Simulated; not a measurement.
Starting cell, CaTiO₃ (cubic perovskite):

```xyz
10
Lattice="7.7643 0.0000 0.0000 3.8821 3.8821 0.0000 3.8821 0.0000 3.8821" Properties=species:S:1:pos:R:3 pbc="T T T"
Ca     0.0000     0.0000     0.0000
Ca     3.8821     0.0000     0.0000
Ti     9.7053     1.9411     1.9411
Ti     5.8232     1.9411     1.9411
O      7.7643     1.9411     1.9411
O      3.8821     1.9411     1.9411
O      1.9411     1.9411     0.0000
O      5.8232     1.9411     0.0000
O      1.9411     0.0000     1.9411
O      5.8232     0.0000     1.9411
```

The atoms are displaced by Q × the pattern below (from a DFPT mode at R = (0.5, 0.5, 0.5), largest move 1; Q in Å), at fixed cell. It is one choice among 3 degenerate patterns. (q is in reciprocal vectors of the primitive cell; the cell shown is doubled to hold the pattern.)

```tsv
atom	x	y	z
Ca1	-0.181	0.000	0.000
Ca2	0.181	0.000	0.000
O7	0.000	-1.000	0.000
O8	0.000	1.000	0.000
O9	0.000	0.000	-1.000
O10	0.000	0.000	1.000
```

Atoms not listed stay in place.

These are PBE (plane waves to 420 eV, PAW, scalar-relativistic) values and carry that method's errors. k mesh 9×9×9 (Γ-centred), Fermi-Dirac smearing 0.05 eV. CaTiO3 is run without spin polarisation. CaTiO3 was relaxed with its symmetry unable to fall. This is a high-temperature form of CaTiO3.

At one point of the scan the forces (eV/Å) are:

```tsv
atom	Fx	Fy	Fz
Ca1	1.047	0.000	0.000
Ca2	-1.047	0.000	0.000
Ti3	0.000	0.000	0.000
Ti4	0.000	0.000	0.000
O5	0.000	0.000	0.000
O6	0.000	0.000	0.000
O7	0.000	2.674	0.000
O8	0.000	-2.674	0.000
O9	0.000	0.000	2.674
O10	0.000	0.000	-2.674
```

Question: Which point is it?
(A) Q = 0.233 Å
(B) Q = 0.093 Å
(C) Q = 0.047 Å
(D) Q = 0.280 Å

Answer: A, Q = 0.233 Å

(For displaced atoms, the force is minus the slope of the energy, and its curvature is a force constant, which sets phonon frequencies.)
